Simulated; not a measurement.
An input (plane waves, PAW) for LiAt (space group P6_3mc, from a cell of LiI) that has something wrong with it:

```yaml
crystal:
  lattice:
    - [4.653265465593, -1.077349409472e-10, 0.0]
    - [-2.326632732703, 4.02984610381, 0.0]
    - [0.0, 0.0, 7.4779608336]
  atoms:
    - { symbol: At, position: [0.3333333333333, 0.6666666666667, 0.3772146751] }
    - { symbol: At, position: [0.6666666666667, 0.3333333333333, 0.8772146751] }
    - { symbol: Li, position: [0.3333333333333, 0.6666666666667, 0.9977853249] }
    - { symbol: Li, position: [0.6666666666667, 0.3333333333333, 0.4977853249] }
basis:
  ecutwfc: 600
  ecutrho_ratio: 5
kpoints:
  mp_grid: { grid: [6, 6, 4] }
hamiltonian:
  xc: pbesol
  hubbard: { sites: [{ species: At, l: f, u_eff: 4.0 }] }
scf:
  occupations: { method: gaussian, width: 0.05 }
  max_iter: 100
output:
  forces: true
  stress: true
```

Launched as:
```sh
dft run input.yaml --threads 4 --pin off --max-ram 4096MiB --backend cpu --events-out ev --progress --plain --runs-dir out
```

What is wrong with it?

A U on a shell that isn't there. Against the sound input: hamiltonian.hubbard: {"sites": [{"species": "At", "l": "f", "u_eff": 4.0}]} (the cap on iterations is only a precaution).

What the program printed:

```
Error: inconsistent input (hamiltonian.hubbard.sites[].l, hamiltonian.hubbard.sites[].shell): hamiltonian.hubbard: the At pseudopotential carries no l=3 pseudo-atomic shell — pick an l its table provides
```

The input was refused before any iteration. Run time: 0.18 s on 4 threads of Arm Neoverse N1 (shared host), peak memory 0.093 GiB. The run before the change (PBEsol, 600 eV, 6×6×4 mesh) gave:

```tsv
run	P (GPa)	gap on the mesh (eV)	cell moment (μB)	largest force component (eV/Å)
sound	0.0	3.07	–	0.000
```

The cell came from substitution into a structure type; whether the compound takes it is for experiment to say.

Of that run: Semilocal functionals underestimate band gaps, commonly by a third or more. The cutoff lies a little under the one recommended for one of the datasets.
